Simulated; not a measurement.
GaCo and its competing phases

Method: DFT PBE, scalar-relativistic, plane waves, PAW. All cells share a 420 eV cutoff and Γ-centred k meshes spaced at most about 0.3 Å⁻¹ (about 0.25 or finer for metals, 2π included). No spin polarisation.

Energies over the elements count from the elements' standard structures at the same level, with no fitted energy shifts.

These are static total energies at zero pressure.

The competitors are the elements and 4 reference phases of this chemical system (from databases or known types: Ga3Co, GaCo, GaCo3, GaCo4), relaxed at the same level; other known phases may be missing.

The candidate was reached from: random cell.

```
Ga Co
1.0
    -1.38155    2.60315    3.65564
     1.38155   -2.60315    3.65564
     1.38155    2.60315   -3.65564
Ga Co
2 2
Cartesian
  0.0000 0.0000 5.7808
  0.0000 0.0000 1.5305
  0.0000 1.2203 3.6556
  1.3815 1.3829 0.0000
```

Question: Where does it stand against these competitors?

Answer: Not the lowest form: another structure of the same formula lies lower. Its formation energy is 0.021 eV/atom. The lowest competing phase at this composition is this:

| phase | space group | source | share of atoms | ΔE_f (eV/atom) |
| --- | --- | --- | --- | --- |
| GaCo | Pm-3m (No. 221) | Materials Project | 1.0000 | -0.255 |

The candidate lies 0.28 eV/atom above this phase. The candidate matches no cell in the subsets of the Crystallography Open Database and the Materials Project at hand. A phase this far over the hull is unlikely to be made. Shaken at random and relaxed again it fell by 184 meV/atom, so it probably isn't a firm minimum.
